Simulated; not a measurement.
Ga (Cmcm), relaxed and computed with several functionals (plane waves, PAW).

| functional | a (Å) | c (Å) | V (Å³/atom) | B₀ by P(V) fit (GPa) | highest Γ mode, no LO–TO term (cm⁻¹) |
|---|---|---|---|---|---|
| LDA | 7.538 | 4.504 | 19.14 | 56.7 | 249 |
| r²SCAN | … | … | … | … | … |
| PBEsol | 7.654 | 4.545 | 19.87 | 51.0 | 243 |

### Question
Complete the blanks.

### Answer

- r²SCAN, a (Å): 7.623
- r²SCAN, c (Å): 4.557
- r²SCAN, V (Å³/atom): 20.04
- r²SCAN, B₀ by P(V) fit (GPa): 54.6
- r²SCAN, highest Γ mode, no LO–TO term (cm⁻¹): 246

Not the usual ambient phase: Ga, Cmcm (Ga on 8g). All cells were relaxed under the symmetry of their starts (and spin orders); stability against distortions was not tested throughout. Spin–orbit coupling is left out wherever it is not named.

Potentials: the earlier of the program's two PAW sets. The files were generated under PBE; for other functionals the program regenerates the frozen cores, and for LDA and PBEsol the local potential too.

The program is a plane-wave DFT code.
